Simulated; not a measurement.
Generalised stacking fault of NbN (rock salt) on the {100} plane. The cell below holds the perfect crystal with the plane normal along z; tilting its third vector by the shift puts one fault into each cell, between planes 2.19 Å apart, at fixed cell height.

```yaml
crystal:
  lattice:
    - [3.09719, 0.00000, 0.00000]
    - [0.00000, 3.09719, 0.00000]
    - [1.54859, 1.54859, 6.57013]
  atoms:
    - { symbol: N, position: [0.00000, 0.00000, 0.83333] }
    - { symbol: N, position: [0.33333, 0.33333, 0.16667] }
    - { symbol: N, position: [0.66667, 0.66667, 0.50000] }
    - { symbol: Nb, position: [0.50000, 0.50000, 0.83333] }
    - { symbol: Nb, position: [0.83333, 0.83333, 0.16667] }
    - { symbol: Nb, position: [0.16667, 0.16667, 0.50000] }
```

In-plane vectors a = (3.097, 0.000) Å, b = (0.000, 3.097) Å, area 9.59 Å². The shift is s times the vector a (length 3.097 Å), so s = 1 restores the start. The shift is rigid: no atom relaxes. γ = [E(shift) − E(0)] / area.

These are PBEsol (plane waves to 420 eV, PAW, scalar-relativistic) values and carry that method's errors. k mesh 13×13×13 (Γ-centred), Fermi-Dirac smearing 0.05 eV. Energies are extrapolated to zero smearing. With partly filled bands, the k mesh leaves noise in γ, roughly 0.02 J/m² as judged from a few cases. Faults lie only 6.6 Å apart, and holding the cell height and the atoms raises γ above its relaxed value. NbN is run without spin polarisation. NbN was relaxed with its symmetry unable to fall. This is a high-temperature form of NbN. The zero of γ is zero shift. The last digit holds for this mesh only.

```json
[
 {"s": "0.000", "γ (J/m²)": "0.00"},
 {"s": "0.083", "γ (J/m²)": "0.08"},
 {"s": "0.167", "γ (J/m²)": "withheld"},
 {"s": "0.250", "γ (J/m²)": "0.87"},
 {"s": "0.333", "γ (J/m²)": "1.70"},
 {"s": "0.417", "γ (J/m²)": "2.44"},
 {"s": "0.500", "γ (J/m²)": "2.73"},
 {"s": "0.583", "γ (J/m²)": "2.44"},
 {"s": "0.667", "γ (J/m²)": "1.70"},
 {"s": "0.750", "γ (J/m²)": "0.87"},
 {"s": "0.833", "γ (J/m²)": "withheld"},
 {"s": "0.917", "γ (J/m²)": "0.08"}
]
```

Question: Fit a Fourier form (three harmonics of 1 − cos and sin) to the given rows and predict γ at s = 0.833.

Answer: Least squares on the 10 given rows: γ = (1.371)·[1 − cos(2πs)] + (-0.244)·[1 − cos(4πs)], in J/m²; root-mean-square residual 0.012 J/m². At 0.833 the fit gives 0.32 J/m²; the calculation gives 0.32 J/m², the same to the digits shown. 

(The slope of γ gives the shear force per area between the displaced halves; near zero shift its curvature is an elastic stiffness.)
